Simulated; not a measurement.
Data:

FePt:
```cif
data_FePt
_chemical_formula_sum 'Fe1 Pt1'
_space_group_name_H-M_alt 'P 1'
_space_group_IT_number 1
_cell_length_a 2.72905
_cell_length_b 2.72905
_cell_length_c 3.76278
_cell_angle_alpha 90.000
_cell_angle_beta 90.000
_cell_angle_gamma 90.000
loop_
_space_group_symop_operation_xyz
  'x, y, z'
loop_
_atom_site_label
_atom_site_type_symbol
_atom_site_fract_x
_atom_site_fract_y
_atom_site_fract_z
_atom_site_occupancy
Fe1 Fe 0.00000 0.00000 0.00000 1
Pt1 Pt 0.50000 0.50000 0.50000 1
```
The run is spin-polarised.

This is the PBE-relaxed structure.

Task: All from PBE in a plane-wave PAW code, unless another level is named. Predict the magnetic order.

Result: ferromagnetic.

Space group P4/mmm (L1₀ or tetragonal B2). Symmetry was held in the PBE relaxation. Spin order of the final state: ferromagnetic, chosen from 5 collinear starts compared on coarse meshes (ties went to the first, and starts can fall back to one state), not a proven ground state. Textbook magnetic order: ferromagnetic. Scalar-relativistic: spin–orbit coupling is off unless named, which matters more the heavier the elements.

Potentials: the earlier of the program's two PAW sets.
